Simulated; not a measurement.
AgI (zinc blende, space group No. 216), a = 6.577 Å, b = 6.577 Å, c = 6.577 Å, α = 90.00°, β = 90.00°, γ = 90.00°; the cell used has 2 atoms.

Relaxed with r²SCAN. DFT-r²SCAN with PAW potentials gives a gap of 1.82 eV.

Problem. What gap does HSE06 give on the same cell (PAW)?

Solution. 2.50 eV, 0.68 eV more. The hybrid was solved on a coarser mesh and at special points; its gap is the smallest among all of these.

```tsv
k	v1 r²SCAN	c1 r²SCAN	v1 HSE06	c1 HSE06
Γ	0.00	1.82	0.00	2.50
X	-1.70	4.01	___	___
L	-0.68	3.26	___	___
W	-1.56	5.17	___	___
K	-1.35	4.37	___	___
```

Problem. Top valence (v1) and lowest conduction level (c1) in eV from each method's valence maximum (which need not be a listed point): supply the withheld HSE06 values.

Solution. 
- W, v1 HSE06: -1.74
- W, c1 HSE06: 6.02
- X, v1 HSE06: -1.79
- X, c1 HSE06: 4.70
- L, v1 HSE06: -0.72
- L, c1 HSE06: 3.96
- K, v1 HSE06: -1.43
- K, c1 HSE06: 5.10

Cost on shared cores: the r²SCAN run (SCF on a 7×7×7 mesh, then bands and DOS) roughly 30 core-seconds, the HSE06 run (SCF on 6×6×6, then a few points) around 2.8 core-minutes (rough); the tasks are unlike.

Space group F-43m (zinc blende). The r²SCAN relaxation kept the symmetry of its start; phonons on a q-mesh show no instability. No spin polarisation was allowed. Spin–orbit coupling is left out wherever it is not named.

Potentials: the later of the program's two PAW sets.
